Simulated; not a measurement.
La$_{2}$O$_{3}$ (La2O3 or Ni2Al3 type), relaxed with LDA (plane waves, PAW): a = 3.883 Å, b = 3.883 Å, c = 5.951 Å, α = 90.00°, β = 90.00°, γ = 120.00°.

* **gap (eV)**: 3.73
* **ΔH_f (eV/atom)**: -3.54
* **B₀ by P(V) fit (GPa)**: 124
* **electron conductivity mass (mₑ)**: 1.3

Question: The same phase is relaxed and computed with PBE in the same code. What are the cell and these values now?

Answer: a = b = 3.941 Å, c = 6.188 Å, α = β = 90.00°, γ = 120.00°.

gap (eV): 3.83
ΔH_f (eV/atom): -3.38
B₀ by P(V) fit (GPa): 108
electron conductivity mass (mₑ): 1.5

All cells were relaxed under the symmetry of their starts (and spin orders); stability against distortions was not tested throughout. Spin–orbit coupling is left out wherever it is not named.

Potentials: the earlier of the program's two PAW sets. The files were generated under PBE; for other functionals the program regenerates the frozen cores, and for LDA and PBEsol the local potential too.

The program is a plane-wave DFT code.

Formation energies count from the lowest solids of the elements computed at the same level, not from gases.
